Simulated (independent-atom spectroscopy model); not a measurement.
X-ray reflectivity of GaN / GaAs / MgF₂ / SiC / Si

Simulated: specular X-ray reflectivity by Parratt recursion with Névot-Croce roughness and Henke factors; no beam divergence or background; θ is the grazing angle of incidence, not 2θ. Photon energy 8047.8 eV; layers from the top.

```tsv
layer	density (g/cm³)	thickness (nm)	roughness of its top (nm)
GaN	5.66	3.93	0.79
GaAs	4.97	2.26	0.75
MgF₂	3.12	19.8	0.12
SiC	2.92	3.42	0.34
Si	2.33	substrate	0.62
```

| θ (°) | log₁₀ R |
| --- | --- |
| 0.08 | -0.01 |
| 0.11 | -0.01 |
| 0.14 | -0.01 |
| 0.17 | -0.01 |
| 0.2 | -0.02 |
| 0.23 | -0.03 |
| 0.26 | -0.14 |
| 0.29 | -0.60 |
| 0.32 | -0.63 |
| 0.35 | -0.75 |
| 0.38 | -1.02 |
| 0.41 | -1.18 |
| 0.44 | -1.22 |
| 0.47 | -1.35 |
| 0.5 | -1.58 |
| 0.53 | -1.78 |
| 0.56 | -1.87 |
| 0.59 | -1.97 |
| 0.62 | -2.17 |
| 0.65 | -2.45 |
| 0.68 | -2.64 |
| 0.71 | -2.71 |
| 0.74 | -2.86 |
| 0.77 | -3.15 |
| 0.8 | -3.42 |
| 0.83 | -3.38 |
| 0.86 | -3.34 |
| 0.89 | -3.46 |
| 0.92 | -3.63 |
| 0.95 | -3.57 |
| 0.98 | -3.45 |
| 1.01 | -3.44 |
| 1.04 | -3.57 |
| 1.07 | -3.72 |
| 1.1 | -3.73 |
| 1.13 | -3.68 |
| 1.16 | -3.72 |
| 1.19 | -3.90 |
| 1.22 | -4.17 |
| 1.25 | -4.32 |
| 1.28 | -4.32 |
| 1.31 | -4.39 |
| 1.34 | -4.65 |
| 1.37 | -5.23 |
| 1.4 | -6.15 |
| 1.43 | -5.75 |
| 1.46 | -5.80 |
| 1.49 | -6.51 |
| 1.52 | -5.66 |
| 1.55 | -5.14 |
| 1.58 | -4.97 |
| 1.61 | -4.98 |
| 1.64 | -5.06 |
| 1.67 | -5.04 |
| 1.7 | -4.93 |
| 1.73 | -4.86 |
| 1.76 | -4.89 |
| 1.79 | -4.99 |
| 1.82 | -5.09 |
| 1.85 | -5.14 |

The reflectivity stays below one half from 0.29° on. Away from its ends the grid shows 6 minima deeper than 0.02 in log₁₀ R, and log₁₀ R is -5.1 at 1.85°.
